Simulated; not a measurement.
Consider the following.

K$_{2}$O:
```
K2O
1.0
    0.00000     3.23904     3.23904
    3.23904     0.00000     3.23904
    3.23904     3.23904     0.00000
K O
2 1
Direct
  0.25000   0.25000   0.25000
  0.75000   0.75000   0.75000
  0.00000   0.00000   0.00000
```

This is the PBE-relaxed structure.

Task: All from DFT-PBE with PAW potentials, unless another level is named. Estimate the HSE06 gap on the PBE cell.

Result: 2.94 eV.

Task: Give the band gap.

Result: 1.72 eV (indirect).

Task: Predict the weight of the valence-edge state by species (Voronoi cells).

Result: O 91 %, K 9 %.

Task: Next, the conduction-band minimum?

Result: at Γ.

Task: Next, the weight of the conduction-edge state by species (Voronoi cells)?

Result: K 80 %, O 20 %.

Space group Fm-3m (anti-fluorite). The PBE relaxation kept the symmetry of its start; phonons on a q-mesh show no instability.

Potentials: the later of the program's two PAW sets.
